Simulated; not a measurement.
A starting guess for I:

```
CELL_PARAMETERS angstrom
      3.55953    -2.32998     0.00000
      3.55953     2.32998     0.00000
      0.00000     0.00000     9.79560
ATOMIC_POSITIONS crystal
  I  0.84515 0.15485 0.11750
  I  0.15485 0.84515 0.88250
  I  0.34515 0.65485 0.38250
  I  0.65485 0.34515 0.61750
```

Problem. What pressure and largest force component does PBEsol in a plane-wave PAW code find here?

Solution. -0.1 GPa and 0.45 eV/Å.

Problem. Cell and atoms are relaxed under the start's symmetry. What changes?

Solution. The volume shrinks by 2.2 % and the energy changes by -28 meV/atom; space group Cmce. Structure at the end of this first relaxation, on a coarse k-mesh:
```
CELL_PARAMETERS angstrom
      3.74880    -2.19889     0.00000
      3.74880     2.19889     0.00000
      0.00000     0.00000     9.63388
ATOMIC_POSITIONS crystal
  I  0.82764 0.17236 0.12276
  I  0.17236 0.82764 0.87724
  I  0.32764 0.67236 0.37724
  I  0.67236 0.32764 0.62276
```

The cell was relaxed with PBEsol under the symmetry of its start. A crystal of weakly bound units computed without a dispersion correction: the cell and the soft elastic constants depend strongly on that. Spin–orbit coupling is left out wherever it is not named.

Potentials: the earlier of the program's two PAW sets. The files were generated under PBE; for other functionals the program regenerates the frozen cores, and for LDA and PBEsol the local potential too.
